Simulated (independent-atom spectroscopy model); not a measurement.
Calculated for a thin film: kinematic factor at the mean atomic weight, Rutherford cross section in the laboratory frame with L'Ecuyer screening, area = atoms × cross section. Energy loss, isotope splitting and nuclear resonances are left out, resolution is ideal, and atoms about as light as the ion give no peak. Conditions: 2.3 MeV ⁴He ions, scattering angle 120°.

Question: Which composition gives this spectrum?

```
energy (keV)  relative intensity
        1636                18.0
        1690                11.3
        2166               100.0
```

In this model the signal per atom, relative to the largest, is 0.0451 for the peak at 1636, 0.0565 for the peak at 1690, 1.00 for the peak at 2166.

A. K₂HgCl₄
B. K₂HgCl
C. K₂Hg₃Cl₂
D. KHg₅Cl₁₁

Answer: A. Assignments: 1636 Cl, 1690 K, 2166 Hg. Intensity over signal per atom gives Cl 18.0/0.0451 ≈ 400, K 11.3/0.0565 ≈ 200, Hg 100.0/1.00 ≈ 100, in the ratio 4 : 2 : 1.
